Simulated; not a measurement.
**Strain response of SrSi2Pd2**

All numbers below come from DFT PBEsol, scalar-relativistic, plane waves, PAW. Settings: 420 eV cutoff, 8×8×4 k-mesh, Gaussian smearing of 0.10 eV, no spin polarisation.

Starting point, cell and atoms relaxed:

```
CELL_PARAMETERS angstrom
4.26504 0.00000 0.00000
0.00000 4.26504 0.00000
0.00000 0.00000 9.93702
ATOMIC_POSITIONS crystal
Sr 0.00000 0.00000 0.00000
Sr 0.50000 0.50000 0.50000
Si 0.00000 0.00000 0.37359
Si 0.50000 0.50000 0.12641
Si 0.50000 0.50000 0.87359
Si 0.00000 0.00000 0.62641
Pd 0.00000 0.50000 0.25000
Pd 0.50000 0.00000 0.25000
Pd 0.50000 0.00000 0.75000
Pd 0.00000 0.50000 0.75000
```

Deformation: uniaxial strain along c, with the lengths of a and b and the atoms relaxed and the angles held, all within the symmetry that the strain leaves. Energies are extrapolated to zero smearing. Stress is positive in compression, on the Cartesian axes of the cell above.

```csv
strain (%),ΔE (meV/atom),a (Å),b (Å),c (Å),σxx (GPa),σyy (GPa),σzz (GPa)
-6.0,?,?,?,9.341,?,?,?
-4.0,?,?,?,9.540,?,?,?
-2.0,2.2,4.297,4.297,9.738,-0.01,-0.01,1.92
+0.0,0.0,4.265,4.265,9.937,0.03,0.03,0.01
+2.0,2.3,4.238,4.238,10.136,0.00,0.00,-2.10
+4.0,9.2,4.213,4.213,10.335,-0.01,-0.01,-4.07
+6.0,19.9,4.188,4.188,10.533,0.00,0.00,-5.44
```

Fill in the row at -6.0 %.

ΔE 21.4 meV/atom; a 4.369 Å; b 4.369 Å; σxx 0.00 GPa; σyy 0.00 GPa; σzz 5.92 GPa.

Fill in the row at -4.0 %.

ΔE 9.2 meV/atom; a 4.329 Å; b 4.329 Å; σxx 0.00 GPa; σyy 0.00 GPa; σzz 4.17 GPa.

Wall time of the runs with 10 atoms in the input, where recorded: PBEsol single point, 34 s on one thread of Arm Neoverse V1; PBEsol cell relaxation (6 runs), 1.9 to 2.8 min each on one thread of Intel Xeon Platinum 8259CL (Skylake/Cascade Lake). Launch command: `dft run input.yaml --threads 1 --pin off --max-ram 2560MiB --backend cpu --events-out ev --progress --plain --runs-dir out`. This isn't a like-for-like benchmark. The hosts were shared, and the program was a development build.
